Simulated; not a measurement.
Formation energies at 0 K from r²SCAN (plane waves, PAW), against the elements in the same set-up, with no fitted corrections:

| phase | ΔH_f (eV/atom) |
|---|---|
| ScAu4, I4/m (Sc on 2a, Au on 8h) | -0.590 |
| ScAu2, MoSi2 or CaC2 type | -0.888 |

### Question
Is ScAu, CsCl type stable against these phases and the elements? Estimate its formation energy too.

### Answer
Its ΔH_f is -0.877 eV/atom. The lowest competing mixture is 0.75 ScAu2 + 0.25 Sc (fractions of atoms) at -0.666 eV/atom, so it lies 211 meV/atom below it and is stable within this set. The full set behind this holds at least three quarters of the ordered compounds of these elements in the selection from the Crystallography Open Database that was checked; others could change the result.

Standing as an ambient phase not checked: ScAu, CsCl type; ScAu4, I4/m (Sc on 2a, Au on 8h); ScAu2, MoSi2 or CaC2 type. Perhaps ordered models of mixed-site phases: ScAu4, I4/m (Sc on 2a, Au on 8h). All cells were relaxed under the symmetry of their starts (and spin orders); stability against distortions was not tested throughout. Rows with no word on spin ran without spin polarisation. Spin–orbit coupling is left out wherever it is not named.

Potentials: the later of the program's two PAW sets.

Formation energies count from the lowest solids of the elements computed at the same level, not from gases.
